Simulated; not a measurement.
## TlWF6 and its competing phases

Level of theory: DFT PBE, scalar-relativistic, plane waves, PAW. Settings: cutoff 420 eV, Γ-centred meshes spaced at most about 0.3 Å⁻¹, and about 0.25 Å⁻¹ or finer for metals (2π included), Gaussian smearing. Spin is collinear in cells that carry moments; the others ran without spin or lost their moments.

Energies over the elements count from the elements' standard structures at the same level (F₂ as a molecule), with no fitted energy shifts.

All energies are static (0 K, no zero-point motion). No dispersion correction is applied, so the spacing and binding between layers, chains or molecules are poorly described (TlWF6 Fm-3m, TlF Pbcm, WF6 Pnma). These runs have no spin–orbit coupling, which can matter for Tl and W. Another magnetic order may lie lower.

The competitors are the elements and 7 reference phases of this chemical system (from databases or known types: Tl2F3, Tl3F, TlF, TlF3, WF2, WF4, WF6), relaxed at the same level; other known phases may be missing.

The candidate was reached from: ordered mixture on the cation sites of rhenium trioxide.

```cif
data_structure
_symmetry_space_group_name_H-M 'P 1'
_symmetry_Int_Tables_number 1
_cell_length_a 6.7481
_cell_length_b 6.7481
_cell_length_c 6.7481
_cell_angle_alpha 60.000
_cell_angle_beta 60.000
_cell_angle_gamma 60.000
_cell_volume 217.29
loop_
_atom_site_label
_atom_site_type_symbol
_atom_site_fract_x
_atom_site_fract_y
_atom_site_fract_z
_atom_site_occupancy
Tl1 Tl 0.50000 0.50000 0.50000 1
W1 W 0.00000 0.00000 0.00000 1
F1 F 0.79946 0.20054 0.20054 1
F2 F 0.20054 0.79946 0.79946 1
F3 F 0.20054 0.79946 0.20054 1
F4 F 0.79946 0.20054 0.79946 1
F5 F 0.20054 0.20054 0.79946 1
F6 F 0.79946 0.79946 0.20054 1
```

Question: Where does it stand against these competitors?

Answer: Stable against them. Its formation energy is -2.452 eV/atom. The lowest competing mixture at this composition is this:

| phase | space group | source | share of atoms | ΔE_f (eV/atom) |
| --- | --- | --- | --- | --- |
| W | - | element | 0.0208 | 0.000 |
| TlF | Pbcm (No. 57) | Materials Project | 0.2500 | -1.731 |
| WF6 | Pnma (No. 62) | Materials Project | 0.7292 | -2.724 |

The mixture lies at -2.419 eV/atom, and the candidate lies 33 meV/atom below it. The candidate matches no cell in the subsets of the Crystallography Open Database and the Materials Project at hand. So it is stable against the phases compared, though an unlisted phase or errors of the functional could undo that. Checks: no imaginary mode at Γ (other wave vectors untested). It carries parallel moments up to 0.4 μB.
